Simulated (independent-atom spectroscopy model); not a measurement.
# Si₃N₄: neutron scattering length density

Material: Si₃N₄, density 3.17 g/cm³ (nominal value). Computed from tabulated neutron scattering lengths and cross sections; absorption goes as the wavelength, and magnetic scattering is left out.

Input settings:

```yaml
task: "neutron"
elements: ["Si", "N"]
counts: [3, 4]
density: 3.17   # g/cm^3
wavelength: 1.798   # A
hydrogen: "none present"
```

Wavelength 1.798 Å.

* Scattering length density: 6.79 × 10⁻⁶ Å⁻²
* Critical q: 0.0185 Å⁻¹
* Absorption coefficient: 0.110 cm⁻¹
* Incoherent coefficient: 0.0274 cm⁻¹
* N × coherent cross section (no crystal structure): 0.687 cm⁻¹
* 1/e length, absorption and incoherent: 72.6 mm
* X-ray scattering length density at Cu Kα (rₑNΣf₁, Henke): 27.2 × 10⁻⁶ Å⁻²
